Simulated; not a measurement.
## MgSi (P4/mmm), stationary points along a deformation path

Method: DFT PBE, scalar-relativistic, plane waves, PAW. The runs took a 420 eV cutoff, a Γ-centred 18×18×14 mesh and Gaussian smearing (0.15 eV). No spin polarisation. Energies are free energies at this smearing, counted from the undisturbed cell; pressure is positive in compression.

Zero of the scan (as given, not relaxed at this level; it stands at 0.0 GPa, and it needn't be the usual structure):

```
Mg Si
1.0
     2.90839    0.00000    0.00000
     0.00000    2.90839    0.00000
     0.00000    0.00000    4.10343
Mg Si
1 1
Direct
  0.00000 0.00000 0.00000
  0.50000 0.50000 0.50000
```

At fixed volume and fractional coordinates, lengths along (0.000, 0.000, 1.000) are scaled against those across it; ρ is that ratio over its starting value. V = 17.355 Å³/atom. Δσ is the stress along the axis less the mean stress across it (compression positive).

| ρ | ΔE (meV/atom) | Δσ (GPa) | space group |
| --- | --- | --- | --- |
| 0.850 | 21.9 | 5.59 | P4/mmm |
| 0.920 | -2.6 | 2.47 | P4/mmm |
| 0.960 | -6.2 | -0.46 | P4/mmm |
| 1.000 | 0.0 | -3.31 | P4/mmm |
| 1.050 | 17.2 | -6.52 | P4/mmm |
| 1.100 | 41.5 | -7.43 | P4/mmm |
| 1.200 | 97.6 | -10.07 | P4/mmm |

How does the stress give the slope of the energy, and where is the energy stationary?

Along the path d ln(length) is 2/3 d ln ρ on the axis and −1/3 d ln ρ across it, so dE/d ln ρ = −(2/3) V Δσ: the energy falls with ρ where Δσ is positive. Δσ vanishes or changes sign between ρ = 0.920 and 0.960, a minimum (near 0.95 by linear interpolation). Pairs of stationary points between two samples would go unseen, and could change a minimum read from distant neighbours into a maximum.

Integrate that slope from ρ = 1 to 1.200 by the trapezoid rule.

With V/N in Å³ and 1 eV/Å³ = 160.2 GPa the slopes at ρ = 1.000, 1.050, 1.100, 1.200 are 239, 471, 537, 727 meV/atom per unit of ln ρ. The steps add 17.3 + 23.4 + 55.0 = 95.7 meV/atom, against 97.6 from the energies; the trapezoid rule misses the curvature of the slope within each step.

Is the start the lowest point of the path?

No: ρ = 0.960 lies 6.2 meV/atom lower, with no sampled rise above the start on the way. 

In a metal these slopes depend on the k mesh and the smearing.

Cost: 7 of the runs behind this (PBE single point; inputs of 2 atoms) took 9.9 to 14 s of wall time each (median 11 s), on one thread (processor not recorded). Launch command: `dft run input.yaml --threads 1 --pin off --max-ram 1228MiB --backend cpu --events-out ev --progress --plain --runs-dir out`. The program was a development build.
